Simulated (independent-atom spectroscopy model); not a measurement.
**X-ray reflectivity of Ni / Si**

Calculated: specular X-ray reflectivity by Parratt recursion with Névot-Croce roughness and Henke factors; no beam divergence or background; θ is the grazing angle of incidence, not 2θ. Photon energy 6930.3 eV; layers from the top.

```
layer  density (g/cm³)  thickness (nm)  roughness of its top (nm)
   Ni             8.71            6.84                       0.94
   Si             2.33       substrate                       0.99
```

(θ (°), log₁₀ R): (0.100, -0.01), (0.150, -0.01), (0.200, -0.01), (0.250, -0.02), (0.300, -0.08), (0.350, -0.14), (0.400, -0.23), (0.450, -0.34), (0.500, -0.49), (0.550, -0.69), (0.600, -0.93), (0.650, -1.21), (0.700, -1.55), (0.750, -1.96), (0.800, -2.47), (0.850, -3.16), (0.900, -3.54), (0.950, -3.19), (1.000, -2.98), (1.050, -2.90), (1.100, -2.91), (1.150, -2.97), (1.200, -3.09), (1.250, -3.24), (1.300, -3.44), (1.350, -3.68), (1.400, -3.98), (1.450, -4.35), (1.500, -4.81), (1.550, -5.30), (1.600, -5.39), (1.650, -5.20), (1.700, -5.07), (1.750, -5.03), (1.800, -5.05), (1.850, -5.12), (1.900, -5.24), (1.950, -5.39), (2.000, -5.59), (2.050, -5.83)

The reflectivity stays below one half from 0.45° on. Away from its ends the grid shows 2 minima deeper than 0.02 in log₁₀ R, and log₁₀ R is -5.8 at 2.05°.
